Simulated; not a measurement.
OsC:
```
OsC
1.0
    0.00000     2.28296     2.28296
    2.28296     0.00000     2.28296
    2.28296     2.28296     0.00000
Os C
1 1
Direct
  0.00000   0.00000   0.00000
  0.25000   0.25000   0.25000
```

Relaxed with PBEsol.

Task: List the phonon frequencies at the special points (DFPT on a 5×5×5 q-mesh, Fourier-interpolated; PBEsol in a plane-wave PAW code).

Result: In cm⁻¹; no LO–TO term at Γ, as the run had none.

| q | frequencies |
|---|---|
| Γ | 0 0 0 561 561 561 |
| X | 116 116 215 591 591 652 |
| U | 93 113 213 570 609 689 |
| K | 93 113 213 570 609 689 |
| L | 71 71 216 564 564 698 |
| W | 100 111 216 597 629 674 |

Space group F-43m (zinc blende). The start of the workflow was typed in or built on a structure type; neither database checked (COD, Materials Project) lists it. Whether it is the stable phase at ambient conditions was not checked. The PBEsol relaxation kept the symmetry of its start. At this level the phase is mechanically unstable. No spin polarisation was allowed. Its formation energy is positive at this level, so the cell may be metastable or incomplete. Scalar-relativistic: spin–orbit coupling is off unless named, which matters more the heavier the elements.

Potentials: the earlier of the program's two PAW sets. The files were generated under PBE; for other functionals the program regenerates the frozen cores, and for LDA and PBEsol the local potential too.
